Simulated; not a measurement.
ZrAl3:
```cif
data_Al6Zr2
_chemical_formula_sum 'Zr2 Al6'
_space_group_name_H-M_alt 'P 1'
_space_group_IT_number 1
_cell_length_a 9.03813
_cell_length_b 9.03813
_cell_length_c 9.03813
_cell_angle_alpha 154.525
_cell_angle_beta 154.525
_cell_angle_gamma 36.337
loop_
_space_group_symop_operation_xyz
  'x, y, z'
loop_
_atom_site_label
_atom_site_type_symbol
_atom_site_fract_x
_atom_site_fract_y
_atom_site_fract_z
_atom_site_occupancy
Zr1 Zr 0.11876 0.11876 0.00000 1
Zr2 Zr 0.88124 0.88124 0.00000 1
Al1 Al 0.00000 0.50000 0.50000 1
Al2 Al 0.50000 0.00000 0.50000 1
Al3 Al 0.25000 0.75000 0.50000 1
Al4 Al 0.75000 0.25000 0.50000 1
Al5 Al 0.37463 0.37463 0.00000 1
Al6 Al 0.62537 0.62537 0.00000 1
```

Relaxed with PBEsol.

**Question.** Decompose the optical modes at the zone centre into irreducible representations, and say which are infrared and Raman allowed.

**Answer.** Point group 4/mmm: Γ_opt = 2A1g + 3A2u + B1g + B2u + 3Eg + 4Eu. Infrared: A2u, Eu. Raman: A1g, B1g, Eg.

**Question.** Assign frequencies (DFPT, DFT-PBEsol with PAW potentials).

**Answer.** Eg 142, Eu 171, A2u 176, A1g 195, A1g 201, Eu 223, B1g 247, A2u 271, Eg 281, B2u 290, Eu 310, A2u 323, Eg 324, Eu 338 cm⁻¹.

Subscripts of B labels follow the axes of the standard setting.

Space group I4/mmm. The workflow started from a Materials Project entry (that database holds measured and hypothetical structures alike); the Crystallography Open Database files this formula in space group No. 139, but the cells were not matched. Its standing as an ambient phase is unchecked. Symmetry was held in the PBEsol relaxation; its stability against distortions is not shown here. No spin polarisation was allowed. As this level gives no gap, phonon frequencies hold no LO–TO term and depend on the k-mesh and smearing (Fermi–Dirac, 0.1 eV here).

Potentials: the earlier of the program's two PAW sets. The files were generated under PBE; for other functionals the program regenerates the frozen cores, and for LDA and PBEsol the local potential too.
